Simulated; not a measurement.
Relaxed CoPdO2 (usually written PdCoO2; delafossite type, space group R-3m):

```yaml
crystal:
  lattice:
    - [1.43097, 0.82617, 5.94471]
    - [-1.43097, 0.82617, 5.94471]
    - [0.00000, -1.65234, 5.94471]
  atoms:
    - { symbol: Pd, position: [0.00000, 0.00000, 0.00000] }
    - { symbol: Co, position: [0.50000, 0.50000, 0.50000] }
    - { symbol: O, position: [0.11283, 0.11283, 0.11283] }
    - { symbol: O, position: [0.88717, 0.88717, 0.88717] }
```

Level of theory: PBE (plane waves to 420 eV, PAW, scalar-relativistic). k mesh 13×13×13 (Γ-centred), Fermi-Dirac smearing 0.05 eV. With partly filled bands, energies and forces of such displacements shift with the k mesh and the smearing. On this mesh the relaxed cell isn't quite at rest: it carries a pressure of 0.1 GPa (compression positive) at the zero of the scan. CoPdO2 is run without spin polarisation and with no Hubbard U. The cell was built from the delafossite prototype, the structure in which this metallic oxide is known. CoPdO2 was relaxed with its symmetry unable to fall.

One atom of the cell was then moved (with its periodic images), all else fixed, and the forces (eV/Å) came out as:

```json
[
 {"atom": "Pd1", "Fx": "0.252", "Fy": "0.008", "Fz": "0.001"},
 {"atom": "Co2", "Fx": "0.988", "Fy": "0.064", "Fz": "-0.096"},
 {"atom": "O3", "Fx": "-0.112", "Fy": "0.000", "Fz": "0.004"},
 {"atom": "O4", "Fx": "-1.128", "Fy": "-0.072", "Fz": "0.091"}
]
```

Task: Which atom was moved, and by which vector (Å)?

Result: O4, by (0.08, 0.00, 0.00), 0.08 Å in all.

(For displaced atoms, the force is minus the slope of the energy, and its curvature is a force constant, which sets phonon frequencies.)
